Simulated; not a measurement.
Co in Pm-3m

Space group Pm-3m (No. 221); a = 2.340 Å, b = 2.340 Å, c = 2.340 Å, α = 90.00°, β = 90.00°, γ = 90.00°

```tsv
atom	site	symmetry	x	y	z
Co	1a	m-3m	0.0000	0.0000	0.0000
```

The cell is strained by -3 % along [100]; perpendicular directions and fractional coordinates are kept.

Which space group has the crystal after this change?

Tetragonal, point group 4/mmm (order 16, from 48), Pearson symbol tP1. Geometry alone; nothing is said of energy. Sites in one of the equivalent settings:

Space group P4/mmm (No. 123); a = b = 2.3404 Å, c = 2.2702 Å, α = β = γ = 90.00°

| atom | site | symmetry | x | y | z |
|---|---|---|---|---|---|
| Co | 1a | 4/mmm | 0.0000 | 0.0000 | 0.0000 |

Relaxed structure: PBE, magnetic, in a state not proven the lowest, no dispersion term. These elements were put into this structure type; it need not be a real phase. Analysis: spglib and pymatgen, 0.01 Å.
